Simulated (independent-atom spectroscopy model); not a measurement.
Calculated for a thin film: kinematic factor at the mean atomic weight, Rutherford cross section in the laboratory frame with L'Ecuyer screening, area = atoms × cross section. Energy loss, isotope splitting and nuclear resonances are left out, resolution is ideal, and atoms about as light as the ion give no peak. Conditions: 1 MeV ⁴He ions, scattering angle 150°.

Question: Which composition gives this spectrum?

```tsv
energy (keV)	relative intensity
385	0.43
626	3.7
931	100.0
```

In this model the signal per atom, relative to the largest, is 0.00860 for the peak at 385, 0.0374 for the peak at 626, 1.00 for the peak at 931.

A. Bi₂S₂O₃
B. Bi₂S₂O
C. Bi₂SO₂
D. Bi₃S₃O₂

Answer: B. Assignments: 385 O, 626 S, 931 Bi. Intensity over signal per atom gives O 0.43/0.00860 ≈ 50, S 3.7/0.0374 ≈ 100, Bi 100.0/1.00 ≈ 100, in the ratio 1 : 2 : 2.
